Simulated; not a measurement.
**Question.** ScPd (CsCl type, Pm-3m) is relaxed with PBEsol in a plane-wave PAW code. What lattice parameters of the conventional cell result?

**Answer.** a = 3.267 Å.

The first step of the workflow began from a Materials Project structure, measured or hypothetical; the Crystallography Open Database files this formula in space group No. 221, but the cells were not matched. Whether it is the stable phase at ambient conditions was not checked. Symmetry was held in the PBEsol relaxation; of distortions, only those at the zone centre were tested. No spin polarisation was allowed.

Potentials: the later of the program's two PAW sets.
